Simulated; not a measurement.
LaGa$_{2}$:
```yaml
crystal:
  lattice:
    - [4.33250, 0.00000, 0.00000]
    - [-2.16625, 3.75205, 0.00000]
    - [0.00000, 0.00000, 4.45950]
  atoms:
    - { symbol: La, position: [0.00000, 0.00000, 0.00000] }
    - { symbol: Ga, position: [0.66667, 0.33333, 0.50000] }
    - { symbol: Ga, position: [0.33333, 0.66667, 0.50000] }
```

Relaxed with PBE. Special points in fractions of this cell's reciprocal vectors: Γ (0.000, 0.000, 0.000); M (0.500, 0.000, 0.000); K (0.333, 0.333, 0.000); A (0.000, 0.000, 0.500); L (0.500, 0.000, 0.500); H (0.333, 0.333, 0.500).

List the band energies nearest the Fermi level at these points for DFT-PBE with PAW potentials.

In eV from the Fermi level; about four levels below and three above (degenerate sets whole), none deeper than 8.9 eV; points with the same levels are listed once.

```
k                          below                above
-  -----------------------------  -------------------
Γ        -0.61 -0.61 -0.23 -0.06       0.38 1.79 1.79
M        -5.83 -0.89 -0.83 -0.66       1.46 1.85 1.97
K  -5.81 -5.81 -3.33 -0.03 -0.03       1.54 1.54 1.78
A                    -7.83 -3.35  0.33 0.33 0.99 0.99
L        -4.80 -1.90 -1.36 -0.23       1.49 1.99 2.04
H  -6.18 -6.18 -1.81 -0.57 -0.57       1.86 2.00 2.00
```

Space group P6/mmm. The workflow started from an entry of the Crystallography Open Database (COD, 293 K). Whether it is the stable phase at ambient conditions was not checked. The cell was relaxed with PBE under the symmetry of its start; its stability against distortions is not shown here. Spin–orbit coupling is left out wherever it is not named.

Potentials: the later of the program's two PAW sets.
